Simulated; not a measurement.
Mn$_{2}$Ge:
```cif
data_Ge2Mn4
_chemical_formula_sum 'Mn4 Ge2'
_space_group_name_H-M_alt 'P 1'
_space_group_IT_number 1
_cell_length_a 4.24454
_cell_length_b 4.24454
_cell_length_c 5.27726
_cell_angle_alpha 90.000
_cell_angle_beta 90.000
_cell_angle_gamma 120.000
loop_
_space_group_symop_operation_xyz
  'x, y, z'
loop_
_atom_site_label
_atom_site_type_symbol
_atom_site_fract_x
_atom_site_fract_y
_atom_site_fract_z
_atom_site_occupancy
Mn1 Mn 0.00000 0.00000 0.50000 1
Mn2 Mn 0.00000 0.00000 0.00000 1
Mn3 Mn 0.66667 0.33333 0.25000 1
Mn4 Mn 0.33333 0.66667 0.75000 1
Ge1 Ge 0.66667 0.33333 0.75000 1
Ge2 Ge 0.33333 0.66667 0.25000 1
```
The run is spin-polarised; directions of the spins, atom by atom: ↑ ↑ ↑ ↑ ↓ ↓.

Relaxed with r²SCAN.

Task: Tabulate the valence density and the electron localisation function along the shortest Mn–Mn contact (2.64 Å), DFT-r²SCAN with PAW potentials.

Result: 

```
distance from Mn (Å)  density (e/Å³)   ELF
--------------------  --------------  ----
0.26                           19.24  0.84
0.40                           11.75  0.75
0.53                            5.96  0.61
0.66                            2.60  0.44
0.79                            1.08  0.27
0.92                            0.51  0.16
1.06                            0.31  0.12
1.19                            0.25  0.14
1.32                            0.23  0.16
1.45                            0.25  0.14
1.58                            0.31  0.12
1.72                            0.51  0.16
1.85                            1.08  0.27
1.98                            2.60  0.44
2.11                            5.96  0.61
2.24                           11.75  0.75
2.37                           19.24  0.84
```

The density is the valence pseudo-density with augmentation charge, so density and ELF within about 1 Å of a nucleus are not all-electron values.

Space group P6_3/mmc. The first step of the workflow began from a Materials Project structure, measured or hypothetical; the Crystallography Open Database copy checked does not list it. Whether it is the stable phase at ambient conditions was not checked. The cell was relaxed with r²SCAN under the symmetry of its start; whether a distortion lowers the energy is not shown. Spin order of the final state: ferromagnetic, chosen from 3 collinear starts compared on coarse meshes (ties went to the first, and starts can fall back to one state), not a proven ground state. The program gave a warning on the electronic state, which may not be the lowest.

Potentials: the later of the program's two PAW sets.
